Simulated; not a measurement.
Input:

FeGe$_{2}$:
```cif
data_Fe3Ge6
_chemical_formula_sum 'Fe3 Ge6'
_space_group_name_H-M_alt 'P 1'
_space_group_IT_number 1
_cell_length_a 4.71371
_cell_length_b 4.71371
_cell_length_c 6.87010
_cell_angle_alpha 90.000
_cell_angle_beta 90.000
_cell_angle_gamma 120.000
loop_
_space_group_symop_operation_xyz
  'x, y, z'
loop_
_atom_site_label
_atom_site_type_symbol
_atom_site_fract_x
_atom_site_fract_y
_atom_site_fract_z
_atom_site_occupancy
Fe1 Fe 0.50000 0.00000 0.00000 1
Fe2 Fe 0.50000 0.50000 0.33333 1
Fe3 Fe 0.00000 0.50000 0.66667 1
Ge1 Ge 0.16861 0.33721 0.00000 1
Ge2 Ge 0.83139 0.16861 0.33333 1
Ge3 Ge 0.66279 0.83139 0.66667 1
Ge4 Ge 0.83139 0.66279 0.00000 1
Ge5 Ge 0.16861 0.83139 0.33333 1
Ge6 Ge 0.33721 0.16861 0.66667 1
```
The run is spin-polarised.

This is the PBE-relaxed structure.

**Question.** All from PBE (plane waves, PAW), unless another level is named. Estimate the magnetic order.

**Answer.** ferromagnetic.

Space group P6_222. The cell is a constructed one: a structure type filled with these elements; neither database checked (COD, Materials Project) lists it. Its standing as an ambient phase is unchecked. The PBE relaxation kept the symmetry of its start; its stability against distortions is not shown here. Magnetic state: ferromagnetic, chosen from 4 collinear starts compared on coarse meshes (ties went to the first, and starts can fall back to one state), not a proven ground state.

Potentials: the later of the program's two PAW sets.
